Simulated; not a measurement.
Starting cell, TiS2 (CdI2 type):

```xyz
6
Lattice="6.7212 0.0000 0.0000 -1.6803 2.9104 0.0000 0.0000 0.0000 5.5224" Properties=species:S:1:pos:R:3 pbc="T T T"
Ti     0.0000     0.0000     0.0000
Ti     3.3606     0.0000     0.0000
S      0.0000     1.9402     1.4279
S      3.3606     1.9402     1.4279
S      1.6803     0.9701     4.0945
S      5.0409     0.9701     4.0945
```

In this cell atom 3 (S, nearest neighbour Ti at 2.409 Å; its periodic images, 3.4 Å or more away, move with it) is moved by s along Cartesian z, unit vector (0.000, 0.000, 1.000); all other atoms and the cell stay fixed.

Computed with PBE-D3(BJ) (plane waves to 420 eV, PAW, scalar-relativistic). k mesh 13×13×7 (Γ-centred), Fermi-Dirac smearing 0.05 eV. E stands for the smeared free energy. With partly filled bands, energies and forces of such displacements shift with the k mesh and the smearing. At this level the bands of TiS2 touch or barely overlap. TiS2 is run without spin polarisation. TiS2 was relaxed with its symmetry unable to fall. ΔE is measured from the undisplaced structure. The last digit holds for this mesh only.

```json
[
 {"s (Å)": "-0.240", "ΔE (meV/cell)": "310.8"},
 {"s (Å)": "-0.192", "ΔE (meV/cell)": "197.3"},
 {"s (Å)": "-0.144", "ΔE (meV/cell)": "110.0"},
 {"s (Å)": "-0.096", "ΔE (meV/cell)": "48.5"},
 {"s (Å)": "-0.048", "ΔE (meV/cell)": "12.0"},
 {"s (Å)": "0.000", "ΔE (meV/cell)": "0.0"},
 {"s (Å)": "0.048", "ΔE (meV/cell)": "11.5"},
 {"s (Å)": "0.096", "ΔE (meV/cell)": "45.5"},
 {"s (Å)": "0.144", "ΔE (meV/cell)": "100.9"},
 {"s (Å)": "0.192", "ΔE (meV/cell)": "176.5"},
 {"s (Å)": "0.240", "ΔE (meV/cell)": "withheld"}
]
```

Q: Fit a polynomial form (powers 2, 3, 4) to the given rows and predict ΔE at s = 0.240.

A: Least squares on the 10 given rows: ΔE = (5114)·s² + (-1476)·s³ + (-1235)·s⁴, in meV/cell with s in Å; root-mean-square residual 0.13 meV/cell. At 0.240 the fit gives 270.1 meV/cell; the calculation gives 271.0 meV/cell, so the extrapolation is off by -0.9 (-0.3 %). The quadratic term alone would give 294.6 meV/cell.

(A displaced cell: forces are minus the slopes of the energy, force constants its curvatures, and phonons follow from these.)
